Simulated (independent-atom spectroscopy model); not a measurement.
## X-ray reflectivity of NiO / Si

Model calculation of the specular X-ray reflectivity by Parratt recursion with Névot-Croce roughness and Henke factors; no beam divergence or background; θ is the grazing angle of incidence, not 2θ. Photon energy 8047.8 eV; layers from the top.

| layer | density (g/cm³) | thickness (nm) | roughness of its top (nm) |
| --- | --- | --- | --- |
| NiO | 6.18 | 3.75 | 0.27 |
| Si | 2.33 | substrate | 0.43 |

```tsv
θ (°)	log₁₀ R
0.1	-0.01
0.15	-0.01
0.2	-0.02
0.25	-0.39
0.3	-0.67
0.35	-0.88
0.4	-1.06
0.45	-1.22
0.5	-1.38
0.55	-1.53
0.6	-1.68
0.65	-1.83
0.7	-1.99
0.75	-2.15
0.8	-2.32
0.85	-2.50
0.9	-2.69
0.95	-2.89
1	-3.11
1.05	-3.35
1.1	-3.60
1.15	-3.84
1.2	-4.03
1.25	-4.10
1.3	-4.06
1.35	-3.99
1.4	-3.92
1.45	-3.87
1.5	-3.84
1.55	-3.83
1.6	-3.83
1.65	-3.86
1.7	-3.89
1.75	-3.94
1.8	-4.00
1.85	-4.07
1.9	-4.16
1.95	-4.25
2	-4.36
2.05	-4.48
2.1	-4.61
2.15	-4.74
2.2	-4.88
2.25	-5.02
2.3	-5.14
2.35	-5.22
2.4	-5.26
2.45	-5.27
2.5	-5.26
2.55	-5.24
2.6	-5.22
2.65	-5.21
2.7	-5.20
2.75	-5.21
2.8	-5.23
2.85	-5.26
2.9	-5.29
2.95	-5.34
3	-5.40
3.05	-5.46
```

The reflectivity stays below one half from 0.25° on. Away from its ends the grid shows 2 minima deeper than 0.02 in log₁₀ R, and log₁₀ R is -5.5 at 3.05°.
